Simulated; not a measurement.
CaZrN2 as one 4-atom ordering (P3m1) on the wurtzite lattice, relaxed with r2SCAN: 7 runs in a PAW code, each a construction of maximally localised Wannier functions. Space group P3m1 (No. 156), trigonal; conventional cell a = 3.700 Å, c = 5.668 Å, 16.80 Å³ an atom. Ca is surrounded by 4 N at 2.27–2.50 Å; Zr is surrounded by 4 N at 1.93–2.19 Å; N is surrounded by 3 Zr at 2.19 Å and 1 Ca at 2.50 Å; N is surrounded by 1 Zr at 1.93 Å and 3 Ca at 2.27 Å. No spin polarisation and no zero-point or thermal motion; the cell was built from a prototype and may be hypothetical.

```
Ca Zr N
1.0
     3.69999    0.00000    0.00000
    -1.84999    3.20428    0.00000
     0.00000    0.00000    5.66846
Ca Zr N
1 1 2
Direct
  0.33333 0.66667 0.97927
  0.66667 0.33333 0.50515
  0.33333 0.66667 0.42051
  0.66667 0.33333 0.84506
```

Windows count from the top of the filled bands; a dash means that no such window was set (without an outer window there is no disentanglement).

| functional | SCF mesh | trial orbitals | functions | mesh | window (eV) | frozen (eV) | Ω total (Å²) | Ω invariant (Å²) | largest spread (Å²) | least projectability | interpolation miss of the model's filled bands (eV, to the nearest computed level) |
| --- | --- | --- | --- | --- | --- | --- | --- | --- | --- | --- | --- |
| PBE | 6×6×4 | N s, N p | 8 | 6×6×4 | – | – | 12.25 | 10.64 | 1.61 | 0.76 | 0.006 |
| PBE | 6×6×4 | N s, N p | 8 | 6×6×2 | – | – | 11.70 | 10.15 | 1.52 | 0.76 | 0.066 |
| PBE | 6×6×4 | N s, N p | 8 | 12×12×4 | – | – | 12.56 | 10.94 | 1.62 | 0.76 | 0.006 |
| r2SCAN | 6×6×4 | N s, N p | 8 | 6×6×4 | – | – | 11.91 | 10.35 | 1.57 | 0.77 | 0.005 |
| HSE06 | 6×6×4 | N s, N p | 8 | 6×6×4 | – | – | 11.66 | 10.11 | 1.53 | 0.78 | – |
| HSE06 | 6×6×4 | N p | 6 | 6×6×4 | – | – | 10.91 | 10.64 | 1.98 | 0.78 | – |

Q: Estimate from these rows what the further settings give.
```csv
functional,SCF mesh,trial orbitals,functions,mesh,window (eV),frozen (eV)
PBE,6×6×4,N p,6,6×6×4,–,–
```

A:
```
functional  SCF mesh  trial orbitals  functions   mesh  window (eV)  frozen (eV)  Ω total (Å²)  Ω invariant (Å²)  largest spread (Å²)  least projectability  interpolation miss of the model's filled bands (eV, to the nearest computed level)
       PBE     6×6×4             N p          6  6×6×4            –            –         11.53             11.18                 2.10                  0.76                                                                               0.006
```

A dash in the last column means that the miss wasn't evaluated.

For N s, N p with PBE the spread goes 11.70 Å² (6×6×2), 12.25 Å² (6×6×4), 12.56 Å² (12×12×4): finite differences on a coarse mesh understate it.

The runs are scalar-relativistic, without spin-orbit coupling.

Time and hardware: 7 timed runs behind this (inputs of 4 atoms) took 3.5 s to 2.9 min of wall time each (median 6.4 s), on 4 threads of Arm Neoverse V1. Launch command: `dft run input.yaml --threads 4 --pin off --max-ram 3686MiB --backend cpu --events-out ev --progress --plain --runs-dir out`. The hosts were shared with other jobs. The program was a development build.
